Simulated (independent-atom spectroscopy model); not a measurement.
Simulated: angle-resolved photoelectron peak ratio of a uniform film on a substrate, with effective attenuation lengths from TPP-2M inelastic mean free paths (nominal band gaps) corrected for elastic scattering by the single-scattering albedo, Dirac-Hartree-Slater cross sections, magic-angle geometry in the dipole approximation. Angles are from the surface normal. Film LiF (2.49 g/cm³) on InP (4.81 g/cm³), photon energy 1486.7 eV, peaks F 1s (film) and In 3d5/2 (substrate).

Attenuation lengths: 3.00 nm for the film peak in the film, 3.76 nm for the substrate peak in the film and 1.98 nm in the substrate.

Question: The model is R = R∞·[1 − exp(−d/(L_f cos θ))]/exp(−d/(L_s cos θ)), with L_f and L_s the lengths of the film and substrate peaks in the film, and R∞ = 1.493 the ratio of the two bulk signals. How thick is the film?

| emission angle (°) | film/substrate ratio |
| --- | --- |
| 0 | 10.7 |
| 10 | 11.1 |
| 20 | 12.4 |
| 30 | 15.1 |
| 40 | 20.9 |
| 45 | 26.4 |
| 50 | 35.6 |
| 55 | 52.6 |

Answer: d = 7.7 nm. At normal emission 1 − exp(−d/L_f) = 0.923 and exp(−d/L_s) = 0.129, which gives R ≈ 10.7.
